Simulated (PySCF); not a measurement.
A molecule has these computed properties:

- orbital gap (r2SCAN/def2-TZVP, PySCF; gas phase, geometry ωB97X-D3(BJ)/def2-SVP) = 7.06 eV
- orbital gap (PBE/def2-TZVP, PySCF; gas phase, geometry PBE0-D3(BJ)/def2-SVP) = 6.14 eV
- highest occupied level (B3LYP/def2-TZVP, PySCF; gas phase, geometry PBE0-D3(BJ)/def2-SVP) = -8.93 eV
- orbital gap (B3LYP/def2-TZVP, PySCF; gas phase, geometry PBE0-D3(BJ)/def2-SVP) = 8.24 eV
- highest occupied level (r2SCAN/def2-TZVP, PySCF; gas phase, geometry ωB97X-D3(BJ)/def2-SVP) = -7.82 eV
- highest occupied level (PBE/def2-TZVP, PySCF; gas phase, geometry PBE0-D3(BJ)/def2-SVP) = -7.40 eV

Task: Identify it.
A. C4H9AlO (SMILES C=C[CH2][Al]([CH3])[OH])
B. C5H8O (SMILES C=CCOC=C)
C. C4H4F2O2 (SMILES C=C1OC(C(F)F)O1)
D. H4GeO4 (SMILES [OH][Ge]([OH])([OH])[OH])

Result: D, H4GeO4 (SMILES [OH][Ge]([OH])([OH])[OH]). The others differ: C5H8O (SMILES C=CCOC=C) has highest occupied level -5.41 eV (PBE/def2-TZVP, PySCF; gas phase, geometry B3LYP-D3(BJ)/def2-SVP) and orbital gap 4.53 eV (PBE/def2-TZVP, PySCF; gas phase, geometry B3LYP-D3(BJ)/def2-SVP); C4H4F2O2 (SMILES C=C1OC(C(F)F)O1) has highest occupied level -5.64 eV (PBE/def2-TZVP, PySCF; gas phase, geometry B3LYP-D3(BJ)/def2-SVP) and orbital gap 5.02 eV (PBE/def2-TZVP, PySCF; gas phase, geometry B3LYP-D3(BJ)/def2-SVP); C4H9AlO (SMILES C=C[CH2][Al]([CH3])[OH]) has orbital gap 4.32 eV (PBE/def2-TZVP, PySCF) and highest occupied level -5.57 eV (PBE/def2-TZVP, PySCF).
